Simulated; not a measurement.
GdScO3:
```cif
data_Gd4O12Sc4
_chemical_formula_sum 'O12 Sc4 Gd4'
_space_group_name_H-M_alt 'P 1'
_space_group_IT_number 1
_cell_length_a 5.74916
_cell_length_b 7.94479
_cell_length_c 5.47919
_cell_angle_alpha 90.000
_cell_angle_beta 90.000
_cell_angle_gamma 90.000
loop_
_space_group_symop_operation_xyz
  'x, y, z'
loop_
_atom_site_label
_atom_site_type_symbol
_atom_site_fract_x
_atom_site_fract_y
_atom_site_fract_z
_atom_site_occupancy
O1 O 0.44975 0.25000 0.12214 1
O2 O 0.05025 0.75000 0.62214 1
O3 O 0.94975 0.25000 0.37786 1
O4 O 0.55025 0.75000 0.87786 1
Sc1 Sc 0.00000 0.00000 0.50000 1
Sc2 Sc 0.50000 0.00000 0.00000 1
Sc3 Sc 0.50000 0.50000 0.00000 1
Sc4 Sc 0.00000 0.50000 0.50000 1
O5 O 0.19549 0.56388 0.19310 1
O6 O 0.30451 0.43612 0.69310 1
O7 O 0.69549 0.93612 0.30690 1
O8 O 0.80451 0.06388 0.80690 1
O9 O 0.80451 0.43612 0.80690 1
O10 O 0.69549 0.56388 0.30690 1
O11 O 0.30451 0.06388 0.69310 1
O12 O 0.19549 0.93612 0.19310 1
Gd1 Gd 0.43940 0.75000 0.48191 1
Gd2 Gd 0.06060 0.25000 0.98191 1
Gd3 Gd 0.93940 0.75000 0.01809 1
Gd4 Gd 0.56060 0.25000 0.51809 1
```
The run is spin-polarised.

This is the r²SCAN-relaxed structure.

Q: All from r²SCAN in a plane-wave PAW code, unless another level is named. Give the magnetic order.

A: ferromagnetic.

Q: Predict the Bader charges.

A: O -1.41 to -1.40, Sc +2.08, Gd +2.14 e.

Space group Pnma. Symmetry was held in the r²SCAN relaxation. Magnetic state: ferromagnetic, chosen from 3 collinear starts compared on coarse meshes (ties went to the first, and starts can fall back to one state), not a proven ground state. Caveat: open 4f shells can settle in a state that is not the lowest. Other orbital occupations within this spin state were not tried. No Hubbard U is applied. Spin–orbit coupling is left out wherever it is not named.

Potentials: the later of the program's two PAW sets.
